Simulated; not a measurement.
MgSnP2 as one 8-atom ordering (Pmn2_1) on the zincblende lattice at its r2SCAN geometry, run in a PAW code at 2 levels of theory. (Calculated; non-magnetic; the phase may be known or hypothetical.)

The PBE+SOC input:
```yaml
crystal:
  lattice:
    - [4.143893667, 0.0, 0.0]
    - [0.0, 8.3338050058, 0.0]
    - [0.0, 0.0, 5.8315003208]
  atoms:
    - { symbol: Mg, position: [0.0, 0.6169807634, -0.0171524874] }
    - { symbol: P, position: [0.5, 0.6246466043, 0.7455977684] }
    - { symbol: Mg, position: [0.5, 0.3830192366, 0.4828475126] }
    - { symbol: P, position: [0.0, 0.3753533957, 0.2455977684] }
    - { symbol: Sn, position: [0.0, 0.1305311547, 0.0189362461] }
    - { symbol: P, position: [0.5, 0.128535739, 0.7526184728] }
    - { symbol: Sn, position: [0.5, 0.8694688453, 0.5189362461] }
    - { symbol: P, position: [0.0, 0.871464261, 0.2526184728] }
kpoints:
  mp_grid: { grid: [6, 4, 4] }
  band_path:
    path:
      - [0.0, 0.0, 0.0]
      - [0.5, 0.0, 0.0]
      - [0.5, 0.5, 0.0]
      - [0.0, 0.5, 0.0]
      - [0.0, 0.0, 0.5]
      - [0.5, 0.0, 0.5]
      - [0.5, 0.5, 0.5]
      - [0.0, 0.5, 0.5]
    npoints: 1
hamiltonian:
  xc: pbe
scf:
  occupations: { method: fermi_dirac, width: 0.02 }
  n_extra_bands: 12
magnetization:
  noncollinear: true
  spin_orbit: true
output:
  forces: true
  stress: true
  eigenvalues: true
  write_density: true
  write_potential: true
  elf: true
  volumetric_format: npy
```

Main results, then, where recorded, the levels near the gap in eV from the Fermi energy (columns number the bands from 0), one row a point of the path (Γ, X, S, Y, Z, U, R, T):
```
Crystal: 8 atoms, lattice volume = 201.387 Å³
Symmetry: 4 space group operations + 4 with time reversal
Magnetic group: BNS 31.124 (UNI 222)
```
```
Basis set: ecut = 420 eV, 3905 PW (Γ)
k-points: 36 of 96 (time reversal used)
SCF 1 converged in 9 iterations: F = -18925.341247 eV  dr2 = 5.60e-8
Free energy (F): -18925.341247 eV
Fermi energy:    6.109290 eV
--- Forces (eV/Å), atoms counted from 1 ---
  atom   1  Mg      0.00000      0.01235      0.00441
  atom   2  P       0.00000    -0.15235      0.09271
  atom   3  Mg      0.00000    -0.01235      0.00441
  atom   4  P       0.00000      0.15235      0.09271
  atom   5  Sn      0.00000    -0.06825    -0.03020
  atom   6  P       0.00000      0.10823    -0.06689
  atom   7  Sn      0.00000      0.06825    -0.03020
  atom   8  P       0.00000    -0.10823    -0.06689
--- Stress (GPa, compression-positive) ---
        1.319944       0.000000       0.000000
        0.000000       1.489720       0.000000
        0.000000       0.000000       1.336177
  P = ⅓ Tr σ = 1.3819 GPa (13.819 kbar)
```
```tsv
band_62	band_63	band_64	band_65	band_66	band_67	band_68	band_69	band_70	band_71	band_72	band_73
-0.792	-0.792	-0.564	-0.564	-0.278	-0.278	0.219	0.219	0.689	0.689	1.249	1.249
-2.273	-2.273	-1.206	-1.206	-1.205	-1.205	1.010	1.010	1.028	1.028	1.268	1.268
-2.400	-2.400	-1.592	-1.592	-1.578	-1.578	1.658	1.658	1.661	1.661	1.936	1.936
-1.255	-1.255	-0.762	-0.762	-0.229	-0.229	0.687	0.687	0.773	0.773	2.642	2.642
-1.220	-1.220	-0.699	-0.699	-0.699	-0.699	0.529	0.529	0.529	0.529	2.132	2.132
-1.488	-1.488	-0.932	-0.932	-0.915	-0.915	0.973	0.973	1.019	1.019	3.233	3.233
-2.099	-2.099	-1.264	-1.264	-1.252	-1.252	1.640	1.640	1.701	1.701	3.172	3.172
-1.523	-1.523	-0.739	-0.739	-0.739	-0.739	0.958	0.958	0.958	0.958	2.925	2.925
```

The PBE+SOC gap is indirect, 0.45 eV (Y to Γ), below the direct gap of 0.50 eV at Γ.

**Question.** In the first input these blocks are replaced (the band path and keys that only write files left aside):
```yaml
kpoints:
  mp_grid: { grid: [4, 2, 4] }
hamiltonian:
  xc: hse06
scf:
  occupations: { method: fixed }
  n_extra_bands: 6
```
(magnetization left out)
What comes out?

**Answer.**
```
Basis set: ecut = 420 eV, 3905 PW (Γ)
k-points: 18 of 32 (time reversal used)
SCF 1 stopped early in 5 iterations: F = -18920.854370 eV  dr2 = 9.81e-6
Exchange kernel: α = 0.2500, screened, ω = 0.2079 Å⁻¹, Wigner–Seitz truncation, v(0) = 1040.8143 eV·Å³, q-mesh 4×2×4
SCF 2 stopped early in 8 iterations: F = -18931.897878 eV  dr2 = 3.55e-6
hybrid outer 1: dexx = +2.109e-2 eV, tail = 1.08e-4 eV
SCF 3 converged in 5 iterations: F = -18931.897594 eV  dr2 = 2.12e-9
hybrid outer 2: dexx = +1.415e-6 eV, tail = 4.68e-8 eV, Δε = 2.60e-3 eV, ΔF = 5.37e-3 eV/Å
Free energy (F): -18931.897594 eV
Fermi energy:    5.432572 eV
--- Forces (eV/Å), atoms counted from 1 ---
  atom   1  Mg      0.00000    -0.01507    -0.01986
  atom   2  P       0.00000      0.04751    -0.01972
  atom   3  Mg      0.00000      0.01507    -0.01986
  atom   4  P       0.00000    -0.04751    -0.01972
  atom   5  Sn      0.00000    -0.02896    -0.01902
  atom   6  P       0.00000    -0.09601      0.05854
  atom   7  Sn      0.00000      0.02896    -0.01902
  atom   8  P       0.00000      0.09601      0.05854
--- Stress (GPa, compression-positive) ---
       -0.174816       0.000000       0.000000
        0.000000      -0.027183       0.000000
        0.000000       0.000000      -0.480674
  P = ⅓ Tr σ = -0.2276 GPa (-2.276 kbar)
```
```tsv
band_31	band_32	band_33	band_34	band_35	band_36
-0.569	-0.309	-0.042	1.179	1.564	2.198
-2.241	-1.055	-1.055	1.903	1.903	2.223
-2.352	-1.461	-1.461	2.640	2.640	2.916
-1.075	-0.567	0.000	1.638	1.675	3.754
-1.060	-0.517	-0.517	1.460	1.460	3.123
-1.371	-0.738	-0.738	1.987	1.987	4.283
-1.997	-1.100	-1.100	2.675	2.675	4.217
-1.328	-0.559	-0.559	1.883	1.883	4.020
```
The HSE06 gap is indirect, 1.18 eV (Y to Γ), below the direct gap of 1.22 eV at Γ. The mean stress, -0.2 GPa, is small, and the program warns that its thresholds are loose for a hybrid's stress.

The hybrids run on coarser meshes, which limits their stresses and small splittings of levels.

Totals of different functionals, or with and without spin-orbit coupling, can't be compared.

Only the levels marked +SOC include spin-orbit coupling.

The meshes of the hybrids are coarse, so their gaps aren't converged to the digits shown.

Timing: 5 timed runs behind this (inputs of 8 atoms) needed 26 s to 2.3 min of wall time each (median 80 s), on 2 threads of AMD EPYC 7R13 (Zen 3), plus one NVIDIA H100 GPU for 2 of the runs. Among them: PBE band structure, 30 s on 2 threads; r2SCAN relaxation, 80 s on 2 threads; PBE relaxation, 92 s on 2 threads; HSE06 single point, 2.3 min on one NVIDIA H100 GPU, with 2 threads. Each time covers all that its run computed. The hosts were shared, and the program was a development build.
